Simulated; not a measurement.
## Property card for two-dimensional Zr₂NO₂

Zr$_{2}$NO$_{2}$:
```xyz
5
Lattice="3.2180 0.0000 0.0000 -1.6090 2.7869 0.0000 0.0000 0.0000 36.0000" Properties=species:S:1:pos:R:3 pbc="T T F"
O      0.0000     1.8579    15.6035
Zr     1.6090     0.9290    16.5794
N      0.0000     0.0000    17.8250
Zr     0.0000     1.8579    19.3740
O      0.0000     0.0000    20.3965
```
The run is spin-polarised; directions of the spins, atom by atom: 0 0 0 ↑ 0.
The layer is periodic in x and y and isolated along z.

Method: r²SCAN+D4 (plane waves, PAW). Lattice and atoms are relaxed at this level; other levels are named.

**Structure**

```json
{
 "In-plane lattice": "a = 3.218 Å",
 "distance_between_the_outermost_nuclei": "4.79 Å"
}
```

**Electronic structure**

```json
{
  "electronic_character": "metallic",
  "work_function": "5.56 from the upper, 4.59 eV from the lower vacuum level",
  "step_of_the_vacuum_level_across_the_layer": "0.97 eV"
}
```

**Magnetism**

```json
{
  "magnetic_order": "ferromagnetic",
  "net_moment": "0.15 μB per atom"
}
```

**Charges**

```json
{
  "bader_charges": "O -1.32 to -1.27, Zr +2.08 to +2.42, N -1.91 e"
}
```

Space group P3m1 (M2XT2 MXene (mixed sites)-type). The layer was typed in or built on a layer type; whether it exists free-standing was not checked. The r²SCAN+D4 relaxation kept the symmetry of its start; whether a distortion lowers the energy is not shown. The final state is ferromagnetic, the only order run, not a proven ground state. Other orbital occupations within this spin state were not tried. No Hubbard U is applied.

Potentials: the later of the program's two PAW sets.
